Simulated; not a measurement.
BP:
```xyz
8
Lattice="5.5324 0.0000 0.0000 0.0000 5.5324 0.0000 0.0000 0.0000 3.1874" Properties=species:S:1:pos:R:3 pbc="T T T"
B      0.9870     0.9870     0.0000
B      4.5453     4.5453     0.0000
P      4.5326     0.9998     0.0000
P      0.9998     4.5326     0.0000
P      3.7660     3.7660     1.5937
P      1.7664     1.7664     1.5937
B      1.7792     3.7532     1.5937
B      3.7532     1.7792     1.5937
```

Tensor components refer to the Cartesian frame of this cell.

Question: Give the high-frequency dielectric tensor and the Born effective charge tensors of the independent atoms from DFPT, DFT-PBEsol with PAW potentials.

Answer: 
ε∞:
```
9.33  0.00  0.00
0.00  9.33  0.00
0.00  0.00  8.39
```
Z* of atom 1 (B), rows: field, columns: displacement, in e:
```
-0.50   0.10   0.00
 0.10  -0.50   0.00
 0.00   0.00  -0.59
```
Z* of atom 3 (P), rows: field, columns: displacement, in e:
```
 0.50  -0.19   0.00
-0.19   0.50   0.00
 0.00   0.00   0.59
```

Space group P4_2/mnm. The start of the workflow was typed in or built on a structure type; neither database checked (COD, Materials Project) lists it. It is not the phase usual at ambient conditions (space group No. 216). The PBEsol relaxation kept the symmetry of its start; phonons on a q-mesh show no instability.

Potentials: the earlier of the program's two PAW sets. The files were generated under PBE; for other functionals the program regenerates the frozen cores, and for LDA and PBEsol the local potential too.
